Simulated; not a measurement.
## ³⁹K NMR of the central transition in K₂CO₃

Cell: a Materials Project structure (computed, not necessarily an observed phase), its atoms then relaxed with PBE in this cell.

Space group P6_3/mmc (No. 194); a = 5.7421, c = 6.8159 Å, γ = 120.00°.

| site | Wyckoff | site symmetry | x | y | z |
| --- | --- | --- | --- | --- | --- |
| K1 | 2c | -6m2 | 0.6667 | 0.3333 | 0.7500 |
| K3 | 2a | -3m. | 0.0000 | 0.0000 | 0.5000 |
| C | 2d | -6m2 | 0.3333 | 0.6667 | 0.7500 |
| O | 6h | mm2 | 0.5943 | 0.7972 | 0.7500 |

One atom of each set is listed.

Level of theory: DFT, r2SCAN, plane waves and PAW, scalar-relativistic, 500 eV cutoff, Γ-centred 5×5×4 k-points, Fermi–Dirac smearing 0.02 eV.

³⁹K has I = 3/2 and Q = 60.30 mb (Pyykkö 2018); at 14.1 T its Larmor frequency is ν₀ = 28.0 MHz. 

Task: Give C_Q, η, the quadrupolar product P_Q = |C_Q|(1 + η²/3)^½, the second-order isotropic shift and the breadth of the pattern (static powder) for each K site.

Result: 

```
site    first shell  C_Q (MHz)     η  P_Q (MHz)  δ_QIS (ppm)  breadth (kHz)
  K1  6 O at 2.89 Å       6.58  0.00       6.58        -1377            201
  K3  6 O at 2.64 Å     -0.660  0.00      0.660        -13.9           2.03
```

δ_QIS = −(ν_Q²/30ν₀²)[I(I+1) − 3/4](1 + η²/3) × 10⁶ ppm with ν_Q = 3|C_Q|/[2I(2I−1)]; it falls as 1/B₀² in ppm, and the breadth as 1/B₀ in kHz.

An axis of threefold or higher order runs through K1 and K3, so V_zz lies along it and η is zero.

The largest force is 0.5 eV/Å, so the atoms aren't at the calculated equilibrium and relaxing them would move these values.

The run took 27 s of wall time (27 s of CPU time) and 1.1 GiB at its peak, on 1 thread of AMD EPYC 7R43 64-Core Processor (Zen 3) (x86_64; 50 cores open to the job, memory cap 2.5 GiB, no GPU), a shared host with a load of 0.5 a core.
